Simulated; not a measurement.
A scan (energy against volume; even scaling of the relaxed cell, symmetry kept) gave these values. All values below come from PBEsol (plane waves to 420 eV, PAW, scalar-relativistic).

The bulk modulus B₀ (third-order Birch-Murnaghan fit) is 53.8 GPa and the pressure derivative B₀′ (fit) comes out as 3.2. The equilibrium volume of the fit comes out as 23.59 Å³/atom.

Problem. Of these crystals, all scanned alike, which one is it?
A) Sc (fcc, Cu type)
B) hypothetical Ge (space group Pm-3n)
C) W₃N₄ (space group Pm-3m)

Solution. A, Sc (fcc, Cu type). The others have, for the bulk modulus: W3N4 373 GPa, Ge 71.2 GPa

All were relaxed with their symmetry unable to fall. Ge was placed on the given prototype; in this space group it isn't among the measured cells at hand, so it is a hypothetical phase, unless it forms under other conditions; the measured ambient cells at hand have space group No. 227. Sc is run without spin polarisation. Spin-orbit coupling is left out. The fcc cell isn't the ambient form of Sc, which is hcp (space group No. 194). W3N4 is run without spin polarisation.

(Under strain, the slope of the energy per volume gives the stress and its curvature an elastic modulus.)
